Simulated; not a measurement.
Input file for the unnamed code:

Unnamed-code input:
```yaml
crystal:
  lattice:
    - [-2.0173827571, 2.0173827571, 4.0683207192]
    - [2.0173827571, -2.0173827571, 4.0683207192]
    - [2.0173827571, 2.0173827571, -4.0683207192]
  atoms:
    - { symbol: Li, position: [0.0, 0.0, 0.0] }
    - { symbol: Ag, position: [0.75, 0.25, 0.5] }
    - { symbol: Ag, position: [0.25, 0.75, 0.5] }
    - { symbol: Ag, position: [0.5, 0.5, 0.0] }
kpoints:
  mp_grid: { grid: [14, 14, 14] }
  band_path:
    path:
      - [[0.0, 0.0, 0.0], [0.0, 0.0, 0.5], [0.25, 0.25, 0.25], [0.0, 0.5, 0.0], [0.0, 0.0, 0.0], [0.5, 0.5, -0.5], [0.3114732611, 0.6885267389, -0.3114732611]]  # Γ-X-P-N-Γ-M-S
      - [[-0.3114732611, 0.3114732611, 0.3114732611], [0.0, 0.0, 0.0]]  # S_0-Γ
      - [[0.0, 0.0, 0.5], [-0.1229465222, 0.1229465222, 0.5]]  # X-R
      - [[0.5, 0.5, -0.1229465222], [0.5, 0.5, -0.5]]  # G-M
    npoints: 12
hamiltonian:
  xc: r2scan
  pseudopotentials: { kind: paw }
scf:
  n_extra_bands: 8
  convergence: { dr2_threshold: 0.0000000001 }
  occupations: { method: gaussian, width: 0.1 }
checkpoint: { write: metal.run }
output:
  forces: true
  stress: true
  eigenvalues: true
  cutoff_correction: 700 eV
  dos:
    e_range: [-15.0, 12.0]
    de: 0.05
    nscf_kmesh: { grid: [22, 22, 22] }
    projected: { site_lists: { cell: [Ag, Li] } }
```

Output (shortened):

```
Pseudopotentials: kind: paw
Pseudopotential: Li, paw, valence charge 3
Pseudopotential: Ag, paw, valence charge 19
Functional definition: r2SCAN
Crystal: 4 atoms, lattice volume = 66.230 Å³
Basis set: ecut = 500 eV, 1679 PW (Γ), exchange–correlation on 160×160×160 points (64 copies of the dense FFT grid, shifted against one another)
Bands: 38, of which v1, the nominal top of the filled ones, is band 30 counted from 1 (29 counted from 0)
Symmetry: 16 space group operations
Space group: I4/mmm (ITA 139), of the structure as read, at distance tolerance 4.0e-5 Å
k-points: 244 of 2744
PAW frozen core: Ag, regenerated for the run's functional
Initial wavefunctions: pseudopotential atomic-orbital guess
Eigensolver: davidson
Functional: x = r2scan, c = r2scan; τ floored in thin density (d = 2e-4 eV/Å³)
SCF iter   1: F=—  HF=-23017.426391 eV  |F-HF|=—  |Δ(HF+E_count)|=         —  Δρ=9.35e-3  dr2=5.78e-2  dr2_τ=2.60e-3  ethr=1.77e-3  ⟨swp⟩=5.7  Hψ=32148  notcnv=0  defer=258
all-band conjugate gradients solve this SCF's bands
preconditioner: auto → Kerker (q_TF=auto, 2.684 Å⁻¹)
SCF iter   2: F=—  HF=-23017.438956 eV  |F-HF|=—  |Δ(HF+E_count)|=   1.26e-2  Δρ=4.67e-3  dr2=1.38e-2  dr2_τ=1.21e-3  ethr=9.64e-5  ⟨swp⟩=2.0  Hψ=16925  notcnv=0  defer=643
SCF iter   3: F=—  HF=-23017.437746 eV  |F-HF|=—  |Δ(HF+E_count)|=   1.21e-3  Δρ=1.64e-3  dr2=2.79e-3  dr2_τ=6.60e-5  ethr=2.29e-5  ⟨swp⟩=1.2  Hψ=8689  notcnv=0  defer=643
SCF iter   4: F=—  HF=-23017.437457 eV  |F-HF|=—  |Δ(HF+E_count)|=   2.88e-4  Δρ=6.15e-4  dr2=3.08e-4  dr2_τ=9.31e-6  ethr=4.64e-6  ⟨swp⟩=2.0  Hψ=12271  notcnv=0  defer=643
SCF iter   5: F=—  HF=-23017.437453 eV  |F-HF|=—  |Δ(HF+E_count)|=   4.01e-6  Δρ=1.84e-4  dr2=5.03e-5  dr2_τ=1.37e-6  ethr=5.14e-7  ⟨swp⟩=2.3  Hψ=13879  notcnv=0  defer=643
SCF iter   6: F=—  HF=-23017.437453 eV  |F-HF|=—  |Δ(HF+E_count)|=   6.44e-7  Δρ=7.72e-5  dr2=1.95e-6  dr2_τ=1.44e-7  ethr=8.39e-8  ⟨swp⟩=2.0  Hψ=12976  notcnv=0  defer=643
SCF iter   7: F=—  HF=-23017.437455 eV  |F-HF|=—  |Δ(HF+E_count)|=   2.04e-6  Δρ=2.97e-5  dr2=6.35e-7  dr2_τ=4.56e-8  ethr=3.25e-9  ⟨swp⟩=2.0  Hψ=15620  notcnv=0  defer=643
SCF iter   8: F=—  HF=-23017.437455 eV  |F-HF|=—  |Δ(HF+E_count)|=   3.95e-7  Δρ=1.22e-5  dr2=9.32e-8  dr2_τ=5.53e-9  ethr=1.06e-9  ⟨swp⟩=2.0  Hψ=12792  notcnv=0  defer=643
SCF iter  11: F=-23017.437455 eV  HF=-23017.437455 eV  |F-HF|=7.28e-12  |Δ(HF+E_count)|=   1.59e-9  Δρ=3.32e-7  dr2=6.97e-11  dr2_τ=2.43e-12  ethr=1.00e-12  ⟨swp⟩=10.0  Hψ=43493  notcnv=0
SCF 1 converged in 11 iterations: F = -23017.437455 eV  dr2 = 6.97e-11
NSCF: frozen V_eff on 112 k-points
NSCF: frozen V_eff on 834 k-points
SCF converged after 11 iterations
Free energy (F): -23017.437455 eV
Harris-Foulkes:  -23017.437455 eV  (|F-HF|=7.28e-12)
Internal energy: -23017.431158 eV  (E = F + TS)
E sigma→0 (E₀):  -23017.434307 eV
Entropy (-TS):   -0.006297 eV (-1.574 meV/atom)
Estimated correction to a cutoff of 700 eV: -0.004626 eV
Fermi energy:    13.855848 eV
--- Per-component energies (eV) ---
  E_band       = -1022.080387
  E_kinetic    = 1606.367047
  E_local      = -7947.448634  (includes V_loc(G=0)·N_el)
  E_nonlocal   = 208.752853
  E_hartree    = 3576.654352
  E_xc         = -546.144319
  E_vxc        = -805.376898  (∫ρ·V_xc dr)
  E_paw        = -11787.779141  (= ΣΔE_a)
  E_vpaw       = -1296.243067  (= ΣTr[D̂ρ^β])
  E_aug_tail   = 0.000084  (compensation charges beyond the density's cutoff)
  E_vtau       = 58.558745  (kinetic-family band-sum trace: ∫τ·v_τ [+ j·A + Jᵃ·Aᵃ] dr)
  E_ewald      = -8126.305468
  E_core_change = -1.527932  (= ΣΔE_core)
  E_smearing   = -0.006297  (= −TS)
  E_closure    = 0.000000  (closes the sum)
  Σ components = -23017.437455   (vs F -23017.437455, Δ=0.00e0)
  [band-id]    e_kinetic+e_local+e_nonlocal+2·e_hartree+e_vxc+e_vpaw+e_augmentation_tail+e_vtau = -1022.081166   (vs E_band -1022.080387, Δ=-7.79e-4)
--- Forces (eV/Å), atoms counted from 1 ---
  atom   1  Li     0.00000000     0.00000000     0.00000000
  atom   2  Ag     0.00000000     0.00000000     0.00000000
  atom   3  Ag     0.00000000     0.00000000     0.00000000
  atom   4  Ag     0.00000000     0.00000000     0.00000000
  max |Σ_I F_I| component: 4.16e-17 eV/Å
--- Stress (GPa, compression-positive) ---
       -0.002110       0.000000       0.000000
        0.000000      -0.002110       0.000000
        0.000000       0.000000      -0.000163
  P = ⅓ Tr σ = -0.0015 GPa (-0.015 kbar)
  The stress holds the Pulay correction. Without it, at fixed plane waves, as pw.x and ABINIT print it: P = -0.0739 GPa
  The stress includes an estimate of the error left by incomplete SCF convergence (largest component 0.0005 GPa).
--- Band table (eV; the first three rows and the last of 244) ---
  k-point 0: bands = ["-80.9059", "-80.8868", "-80.8820", "-43.5686", "-43.5399", "-43.5399", "-43.5194", "-43.5194", "-43.4973", "-43.4389", "-43.4373", "-43.4373", "-33.8379", "6.5211", "7.5766", "7.5965", "7.7192", "8.3929", "8.3929", "8.5477", "8.5477", "8.7071", "9.4300", "9.7355", "9.7604", "10.1427", "10.1427", "10.2064", "10.8447", "15.5571", "19.4414", "19.4414", "19.8553", "19.8553", "20.1294", "21.0664", "21.8558", "22.3592"]
  k-point 1: bands = ["-80.9055", "-80.8868", "-80.8824", "-43.5688", "-43.5391", "-43.5349", "-43.5238", "-43.5196", "-43.4931", "-43.4423", "-43.4395", "-43.4371", "-33.8379", "6.6231", "7.6148", "7.6427", "7.7740", "8.3511", "8.4315", "8.5336", "8.5514", "8.7389", "9.4430", "9.7374", "9.7374", "10.0327", "10.1077", "10.1619", "10.7667", "15.7772", "18.8455", "18.9312", "18.9411", "19.5127", "20.5216", "22.0376", "22.6888", "23.0419"]
  k-point 2: bands = ["-80.9043", "-80.8870", "-80.8834", "-43.5699", "-43.5364", "-43.5326", "-43.5208", "-43.5203", "-43.4851", "-43.4562", "-43.4412", "-43.4366", "-33.8378", "6.9031", "7.7154", "7.7966", "7.9275", "8.2453", "8.4849", "8.5263", "8.5668", "8.8499", "9.4821", "9.6601", "9.7435", "9.7605", "9.9670", "10.0398", "10.6236", "16.3645", "17.6640", "17.7577", "18.2109", "19.1432", "20.9704", "22.3373", "23.4320", "24.3736"]
  k-point 243: bands = ["-80.8965", "-80.8962", "-80.8821", "-43.5655", "-43.5655", "-43.5159", "-43.4964", "-43.4929", "-43.4851", "-43.4851", "-43.4459", "-43.4459", "-33.8377", "7.2338", "7.5497", "7.6568", "7.6568", "7.7870", "7.9046", "8.9811", "9.1697", "9.6044", "9.6044", "9.8358", "10.1607", "10.3971", "10.3971", "10.4587", "10.5344", "10.8437", "15.7025", "15.7025", "20.1906", "22.0929", "24.1014", "24.7750", "24.7750", "25.8146"]
  band table: 38 of 38 bands, residual norms ≤ 1.0e-3 eV
```

Cost: about 4 core-minutes (a rough figure) on shared cores.

The first step of the workflow began from a Materials Project structure, measured or hypothetical; the Crystallography Open Database copy checked does not list it. With Li and Ag taken as one species the cell has the higher symmetry Fm-3m, so it may be an ordered model of a mixed-site phase. Its standing as an ambient phase is unchecked. Symmetry was held in the r²SCAN relaxation; its stability against distortions is not shown here. No spin polarisation was allowed. Axis ratios of metals converge slowly with the k-mesh, so a and c are less sure than the volume. Scalar-relativistic: spin–orbit coupling is off unless named, which matters more the heavier the elements.

Potentials: the later of the program's two PAW sets.

The unnamed code is a plane-wave DFT program.
